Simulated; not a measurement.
ScRu:
```yaml
crystal:
  lattice:
    - [3.19318, 0.00000, 0.00000]
    - [0.00000, 3.19318, 0.00000]
    - [0.00000, 0.00000, 3.19318]
  atoms:
    - { symbol: Sc, position: [0.50000, 0.50000, 0.50000] }
    - { symbol: Ru, position: [0.00000, 0.00000, 0.00000] }
```

Relaxed with r²SCAN. Special points in fractions of this cell's reciprocal vectors: Γ (0.000, 0.000, 0.000); X (0.000, 0.500, 0.000); M (0.500, 0.500, 0.000); R (0.500, 0.500, 0.500).

Question: List the band energies nearest the Fermi level at these points for plane-wave PAW r²SCAN.

Answer: In eV from the Fermi level; about four levels below and three above (degenerate sets whole), none deeper than 8.9 eV; … stands for higher levels left out; points with the same levels are listed once.

```
k                          below           above
-  -----------------------------  --------------
Γ  -3.53 -3.53 -0.38 -0.38 -0.38     3.47 3.47 …
X        -2.21 -1.88 -0.79 -0.79  0.23 1.17 2.57
M        -3.61 -3.52 -1.80 -1.80  1.39 2.18 2.18
R              -2.25 -2.25 -2.25  0.10 0.10 0.10
```

Space group Pm-3m (CsCl type). The workflow started from a Materials Project entry (that database holds measured and hypothetical structures alike); the Crystallography Open Database files this formula in space group No. 221, but the cells were not matched. Whether it is the stable phase at ambient conditions was not checked. The r²SCAN relaxation kept the symmetry of its start; whether a distortion lowers the energy is not shown. The run is not spin-polarised. Spin–orbit coupling is left out wherever it is not named.

Potentials: the later of the program's two PAW sets.
